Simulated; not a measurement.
MgO (rock salt, space group No. 225) under volume change, r²SCAN (plane waves, PAW), scaled uniformly.

| V (Å³/atom) | E − E(relaxed) (meV/atom) | P (GPa) | gap on the k-mesh (eV) |
|---|---|---|---|
| 8.453 | 46.0 | 19.09 | 6.70 |
| 8.732 | 19.4 | 11.73 | 6.34 |
| 9.011 | 4.6 | 5.43 | 6.00 |
| 9.289 | 0.0 | 0.02 | 5.69 |
| 9.568 | 4.1 | -4.62 | 5.39 |
| 9.847 | 15.7 | -8.61 | 5.11 |
| 10.125 | 33.7 | -12.04 | 4.85 |

### Question
What does a third-order Birch–Murnaghan fit give for V₀, B₀ and B′?

### Answer
V₀ = 9.29 Å³/atom, B₀ = 167 GPa, B′ = 4.1.

### Question
How does the gap respond to pressure near equilibrium?

### Answer
dE_g/d ln V ≈ -10.2 eV, so dE_g/dP = −(dE_g/d ln V)/B₀ ≈ 61 meV/GPa (for the gap sampled on this mesh).

Space group Fm-3m (rock salt). Symmetry was held in the r²SCAN relaxation.

Potentials: the later of the program's two PAW sets.
